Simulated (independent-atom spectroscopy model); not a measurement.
**Electron backscattering and penetration of CsAu**

Material: CsAu, density 7.101 g/cm³ (from a cell in the Crystallography Open Database). Simulated by single-scattering Monte Carlo in a thick homogeneous target (6000 tracks per energy, so values carry statistical noise): Dirac partial-wave elastic cross sections of free atoms and continuous slowing down by the Joy-Luo formula, without straggling or secondary electrons. Tracks are followed down to 3 % of the beam energy or 100 eV, whichever is larger.

Beam tilt 70° from the normal.

```tsv
beam (keV)	backscatter coefficient	mean exit energy / beam energy	depth holding 99 % of tracks (nm)	median deposition depth (nm)	radius holding 90 % of exits (nm)
10	0.67	0.84	420	100	230
15	0.69	0.85	810	200	430
50	0.70	0.87	5300	1400	2600
```

Run: 1.3 s of CPU time on 1 thread of Intel(R) Xeon(R) Processor @ 2.60GHz (shared host), peak memory 0.87 GiB.
